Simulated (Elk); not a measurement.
Structure from Materials Project entry mp-2443 (possibly hypothetical), not relaxed further.

A run on DyHg: DFT, AM05, all-electron APW+lo, Dirac cores, scalar-relativistic bands (Elk 11.2.3 with local patches). The input:

```
tasks
  0
  110
  115
  15
  195

xctype
  30

rgkmax
  8.0

gmaxvr
  16.0

lmaxapw
  10

lmaxo
  7

lmaxi
  3

nrmtscf
  2.0

nempty
  8

epspot
  1e-06

epsengy
  1e-05

maxscl
  120

hmaxvr
  6.0

lradstp
  4

swidth
  0.002

reducebf
  0.5

spinpol
  .true.

tforce
  .true.

sppath
  './'

avec
  6.97914687917 0.00000000000 0.00000000000
  0.00000000000 6.97914687917 0.00000000000
  0.00000000000 0.00000000000 6.97914687917

atoms
  2
  'Dy.in'
  1
  0.000000000000 0.000000000000 0.000000000000   0.000 0.000 -0.500
  'Hg.in'
  1
  0.500000000000 0.500000000000 0.500000000000   0.000 0.000 0.000

ngridk
  9 9 9
```

Sphere radii set in the species files: Dy 2.79, Hg 2.79 bohr.

Messages:

```
Error(init0): requested spin-polarised run with spin-unpolarised
 exchange-correlation functional
```

Question: Did this run give a result to trust?

Answer: No result was made: Error(init0): requested spin-polarised run with spin-unpolarised exchange-correlation functional.

Run time: the Elk run behind this (2 atoms in its input) lasted 0.02 s of wall time on one thread (processor not recorded).
